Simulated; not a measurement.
**Run, CoCl$_{2}$**

The input, for the program (plane waves, PAW):

```yaml
crystal:
  lattice:
    - [3.664694, 0.0, 0.0]
    - [-1.832347, 3.173718, 0.0]
    - [0.0, -2.115809, 5.789669]
  atoms:
    - { symbol: Co, position: [0.0, 0.0, 0.0], spin: 2.74 }
    - { symbol: Cl, position: [0.25, 0.5, 0.75] }
    - { symbol: Cl, position: [0.75, 0.5, 0.25] }
kpoints:
  mp_grid: { grid: [6, 6, 6], shift: [0, 0, 0] }
magnetization:
  spin_polarized: true
scf:
  occupations: { method: fermi_dirac }
hamiltonian:
  pseudopotentials: { kind: paw }
  xc: pbe0
basis:
  ecutwfc: 420
  fft_grid_basis: typed
output:
  forces: true
  stress: true
  eigenvalues: true
  bader: true
  populations: true
  elf: true
  write_potential: true
  volumetric_format: npy
  dos:
    e_range: [-12, 8]
    de: 0.05
    projected: { site_lists: { Cl: [Cl], Co: [Co] } }
```

Co1 up.

Output (shortened):

```
Warning: crystal.lattice misses the space group found at crystal.symmetry.tolerance 1.0e-5 in a digit that the deck types, which is why this is a warning: making the lattice exact moves one of its numbers by a whole unit of that number's last typed decimal, or more. The operation that it misses by the most changes a squared length by the fraction 8.99e-7.
Warning: output.stress: scf.convergence.dr2_threshold = 1e-7 eV (the SCF's general default) is looser than the 3e-10 eV advised for a printed stress (1e-10 eV for each atom of the cell: 3).
Warning: output.stress: scf.exx.energy_threshold = 1e-6 eV is looser than the 3e-8 eV advised for a stress under a hybrid functional (1e-8 eV for each atom of the cell: 3). Every SCF of the exchange loop can meet its threshold on dr2 while the loop round them stops early: no threshold on dr2 bounds what that leaves in the stress. Set scf.exx.energy_threshold to 3e-8 eV or tighter.
Pseudopotentials: kind: paw
Pseudopotential: Co, paw, valence charge 17, recommended cutoff 420 eV (normal), Co.paw
Pseudopotential: Cl, paw, valence charge 7, recommended cutoff 420 eV (normal), Cl.paw
Functional definition: PBE0
  exchange = (1 - a)*pbe_x(kappa = kappa, mu = beta*pi^2/3) + a*exact_x
  correlation = pbe_c(beta = beta)
Crystal: 3 atoms, lattice volume = 67.338 Å³
Basis set: ecut = 420 eV, 1291 PW (Γ), exchange–correlation on 50×50×90 points (8 copies of the dense FFT grid, shifted against one another)
Bands: 21, of which v1, the nominal top of the filled ones, is band 16 counted from 1 (15 counted from 0)
Symmetry: 12 space group operations
Space group: R-3m (ITA 166), of the structure as read, at distance tolerance 4.1e-5 Å
Magnetic group: BNS 166.97 (UNI 1327), of the structure as read, at distance tolerance 4.1e-5 Å
k-points: 32 of 216
Initial density: superposition of atomic densities (chi_scale 0.1, normalization cell, long waves kept (reshape's long-wave potential 0.24 eV rms))
Starting moments: Σ|m| = 2.74 μB on 1 of 3 sites
Functional: x = pbe(κ = 0.804, μ = 0.2195), c = pbe(β = 0.0667), warm-up for x = 0.75 pbe(κ = 0.804, μ = 0.2195) + 0.25 exact, c = pbe(β = 0.0667)
SCF iter   1: F=—  Δρ=3.50e-1  dr2=1.25e2  dr2_m=1.20e1  M=0.415 μB ∫|m|=0.446 μB
SCF iter   2: F=—  Δρ=1.28e-1  dr2=7.25e0  dr2_m=1.54e0  M=2.993 μB ∫|m|=2.994 μB
SCF iter   3: F=—  Δρ=3.24e-2  dr2=1.30e0  dr2_m=1.19e-2  M=2.983 μB ∫|m|=2.991 μB  defer=2
SCF iter   4: F=—  Δρ=4.76e-2  dr2=2.47e0  dr2_m=2.70e-1  M=2.629 μB ∫|m|=2.638 μB  defer=15
SCF iter   5: F=—  Δρ=2.71e-2  dr2=4.73e-1  dr2_m=8.00e-2  M=2.999 μB ∫|m|=3.011 μB  defer=5
SCF iter   6: F=—  Δρ=1.66e-2  dr2=2.34e-1  dr2_m=3.88e-2  M=2.998 μB ∫|m|=3.010 μB  defer=4
SCF iter   7: F=—  Δρ=7.26e-3  dr2=1.44e-1  dr2_m=9.91e-3  M=2.996 μB ∫|m|=3.009 μB  defer=4
SCF iter   8: F=—  Δρ=6.00e-3  dr2=1.05e-1  dr2_m=5.72e-3  M=2.997 μB ∫|m|=3.017 μB  defer=4
SCF iter   9: F=—  Δρ=1.17e-2  dr2=9.90e-2  dr2_m=2.28e-2  M=2.998 μB ∫|m|=3.026 μB  defer=7
SCF iter  10: F=—  Δρ=1.10e-2  dr2=5.84e-2  dr2_m=2.28e-2  M=3.000 μB ∫|m|=3.026 μB  defer=6
…
SCF iter   8: F=—  Δρ=1.48e-6  dr2=2.22e-9  dr2_m=6.68e-11  M=3.000 μB ∫|m|=3.052 μB  defer=6
SCF iter   9: F=-7288.5052 eV  Δρ=2.78e-7  dr2=4.13e-11  dr2_m=2.41e-11  M=3.000 μB ∫|m|=3.052 μB  defer=7
hybrid outer 2: dexx = +7.921e-5 eV, tail = 3.04e-7 eV, Δε = 2.22e-2 eV (about 9.94e-4 eV left of the loop's levels), ΔF = 2.48e-2 eV/Å (tail 2.98e-3)
SCF iter   1: F=—  Δρ=4.30e-6  dr2=1.23e-8  dr2_m=4.29e-9  M=3.000 μB ∫|m|=3.052 μB
SCF iter   2: F=—  Δρ=4.06e-6  dr2=6.59e-9  dr2_m=5.74e-9  M=3.000 μB ∫|m|=3.052 μB  defer=6
SCF iter   3: F=—  Δρ=2.25e-6  dr2=1.64e-9  dr2_m=1.12e-9  M=3.000 μB ∫|m|=3.052 μB  defer=4
SCF iter   4: F=—  Δρ=1.64e-6  dr2=3.18e-9  dr2_m=4.72e-10  M=3.000 μB ∫|m|=3.052 μB  defer=5
SCF iter   5: F=—  Δρ=7.44e-7  dr2=4.51e-10  dr2_m=1.18e-10  M=3.000 μB ∫|m|=3.052 μB  defer=4
SCF iter   6: F=-7288.5052 eV  Δρ=2.70e-7  dr2=3.08e-11  dr2_m=1.67e-11  M=3.000 μB ∫|m|=3.052 μB (applied; sched 1.15e-12)  defer=3
hybrid outer 3: dexx = +3.657e-8 eV, tail = 8.13e-10 eV, Δε = 3.33e-4 eV (about 5.80e-5 eV left of the loop's levels), ΔF = 1.52e-5 eV/Å (tail 2.23e-4)
Magnetization: 3.0000 μB (17.0000 up, 14.0000 down)
Absolute magnetization: 3.0491 μB (∫|ρ↑−ρ↓|, with the PAW one-centre terms)
Spin contamination: 0.0056 ħ² per cell (⟨S²⟩ above its minimum at these occupations)
Per-site moments (μB) at R_I (Å): [(2.7415, 1.0575), (0.0956, 1.0575), (0.0956, 1.0575)]
Free energy (F): -7288.5052 eV
Frozen-core exchange: fock
Harris-Foulkes:  -7288.5052 eV  (|F-HF|=5.46e-12)
Internal energy: -7288.5052 eV  (E = F + TS)
E sigma→0 (E₀):  -7288.5052 eV
Fermi energy:    4.6601 eV
--- Per-component energies (eV) ---
  E_band       = -604.9131
  E_kinetic    = 758.0523
  E_local      = -5253.6088  (includes V_loc(G=0)·N_el)
  E_nonlocal   = 526.1081
  E_hartree    = 2192.9208
  E_xc         = -282.0594
  E_vxc        = -338.8271  (∫ρ·V_xc dr)
  E_exx        = -129.5974  (= α·E_x^exact, valence–valence)
  E_paw        = -2796.5121  (= ΣΔE_a)
  E_vpaw       = -423.2849  (= ΣTr[D̂ρ^β])
  E_aug_tail   = 0.0003  (compensation charges beyond the density's cutoff)
  E_ewald      = -2303.3839
  E_core_change = -0.4252  (= ΣΔE_core)
  E_smearing   =  0.0000  (= −TS)
--- Forces (eV/Å), atoms counted from 1 ---
  atom   1  Co     0.0000     0.0000     0.0000
  atom   2  Cl     0.0000     0.0000     1.2051
  atom   3  Cl     0.0000     0.0000    -1.2051
--- Stress (GPa, compression-positive) ---
       -5.1136       0.0000       0.0000
        0.0000      -5.1136       0.0000
        0.0000       0.0000      -5.8172
  P = ⅓ Tr σ = -5.3481 GPa (-53.481 kbar)
--- Bader charges: 3 sites ---
  site symbol  charge [e]  shift [e]    m [muB]
     0     Co      1.2938     0.0050     2.7688
     1     Cl     -0.6469     0.0025     0.1156
     2     Cl     -0.6469     0.0025     0.1156
```

Total energies depend on the potentials used, so only differences within one code and one set of settings carry meaning.

Origin: a known structure type with other elements, at an estimated volume, so it need not be a known compound. Caveats: the exchange threshold is loose for a stress; the SCF threshold is loose for a stress.

Time and hardware: the run behind this (3 atoms in its input) took 84 s of wall time on 2 threads (processor not recorded). The program was a development build.
